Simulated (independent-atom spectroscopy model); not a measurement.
**Angle-resolved photoemission from 1.1 nm LiNbO₃ on Si**

Simulated: angle-resolved photoelectron peak ratio of a uniform film on a substrate, with effective attenuation lengths from TPP-2M inelastic mean free paths (nominal band gaps) corrected for elastic scattering by the single-scattering albedo, Dirac-Hartree-Slater cross sections, magic-angle geometry in the dipole approximation. Angles are from the surface normal. Film LiNbO₃ (4.49 g/cm³) on Si (2.33 g/cm³), photon energy 1486.7 eV, peaks O 1s (film) and Si 2s (substrate).

Attenuation lengths: 1.69 nm for the film peak in the film, 2.25 nm for the substrate peak in the film and 2.75 nm in the substrate.

The ratio is R = R∞·[1 − exp(−d/(L_f cos θ))]/exp(−d/(L_s cos θ)), with L_f and L_s the first two lengths and R∞ = 2.060 the ratio of the bulk signals, which holds the third.

```csv
emission angle (°),film/substrate ratio
0,1.61
10,1.64
20,1.73
30,1.91
40,2.23
45,2.48
50,2.81
55,3.28
```
